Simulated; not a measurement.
# How far is this SnF4 from the hull?

Level of theory: DFT PBE, scalar-relativistic, plane waves, PAW. Settings: cutoff 420 eV, Γ-centred meshes spaced at most about 0.3 Å⁻¹, and about 0.25 Å⁻¹ or finer for metals (2π included), Gaussian smearing. No spin polarisation.

The zero of energy is the elements' standard structures at the same level (F₂ as a molecule); no fitted shifts are applied. The references include grey tin.

All energies are static (0 K, no zero-point motion). No dispersion correction is applied, so the spacing and binding between layers, chains or molecules are poorly described (I4/mmm), and this can change margins and order among such cells.

The competitors are the elements and 4 reference phases of this chemical system (from databases or known types: Sn3F8, SnF2, SnF3, SnF4), relaxed at the same level; other known phases may be missing.

The candidate was reached from: MnGa4 type (Im-3m).

```
Sn F
1.0
    -2.45630    2.45630    2.45630
     2.45630   -2.45630    2.45630
     2.45630    2.45630   -2.45630
Sn F
1 4
Direct
  0.00000 0.00000 0.00000
  0.00000 0.00000 0.50000
  0.00000 0.50000 0.00000
  0.50000 0.00000 0.00000
  0.50000 0.50000 0.50000
```

**Question.** Where does it stand against these competitors?

**Answer.** Not the lowest form: another structure of the same formula lies lower. Its formation energy is -2.100 eV/atom. The lowest competing phase at this composition is this:

```
phase       space group  source  share of atoms  ΔE_f (eV/atom)
 SnF4  I4/mmm (No. 139)     COD          1.0000          -2.354
```

The candidate lies 0.25 eV/atom above this phase. The candidate matches no cell in the subsets of the Crystallography Open Database and the Materials Project at hand. A phase this far over the hull is unlikely to be made.
